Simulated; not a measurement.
WP4Si2:
```yaml
crystal:
  lattice:
    - [3.45633, 0.00000, 0.00000]
    - [-1.72817, 2.99327, 0.00000]
    - [0.00000, 0.00000, 45.00000]
  atoms:
    - { symbol: P, position: [0.33333, 0.66667, 0.39692] }
    - { symbol: Si, position: [0.66667, 0.33333, 0.41920] }
    - { symbol: P, position: [0.66667, 0.33333, 0.46864] }
    - { symbol: W, position: [0.00000, 0.00000, 0.50000] }
    - { symbol: P, position: [0.66667, 0.33333, 0.53136] }
    - { symbol: Si, position: [0.66667, 0.33333, 0.58080] }
    - { symbol: P, position: [0.33333, 0.66667, 0.60308] }
```
The layer is periodic in x and y and isolated along z.

Relaxed with r²SCAN+D4. Independent particles, no excitons; A = (ω/c) L ε₂ for a thin sheet at normal incidence, 0.1 eV broadening, 12 × 12 × 1 k-points. This formula is the weak-absorption limit: where it gives tens of per cent it overstates the true absorbance, which can't pass one half for a free-standing thin sheet.

Tabulate the absorbance from DFT-r²SCAN+D4 with PAW potentials.



```csv
E (eV),A xx (%)
0.2,0.0
0.4,0.0
0.6,2.1
0.8,3.4
1.0,3.1
1.2,3.1
1.4,3.3
1.6,3.9
1.8,5.3
2.0,6.4
2.2,6.5
2.4,6.8
2.6,7.8
2.8,15.5
3.0,17.8
3.2,31.8
3.4,24.2
3.6,20.4
3.8,25.5
4.0,35.8
4.2,52.5
4.4,44.7
4.6,43.1
4.8,55.2
5.0,99.7
5.2,80.6
5.4,68.5
5.6,58.8
5.8,46.1
6.0,41.5
6.2,35.6
6.4,31.6
6.6,33.9
6.8,36.0
7.0,26.3
7.2,24.9
7.4,23.6
7.6,20.9
7.8,24.0
8.0,20.0
```

Space group P-6m2 (MA2Z4 (prismatic core, outer Z over the empty site)-type). The layer was typed in or built on a layer type; whether it exists free-standing was not checked. Symmetry was held in the r²SCAN+D4 relaxation; whether a distortion lowers the energy is not shown. No spin polarisation was allowed. Spin–orbit coupling is left out wherever it is not named.

Potentials: the later of the program's two PAW sets.
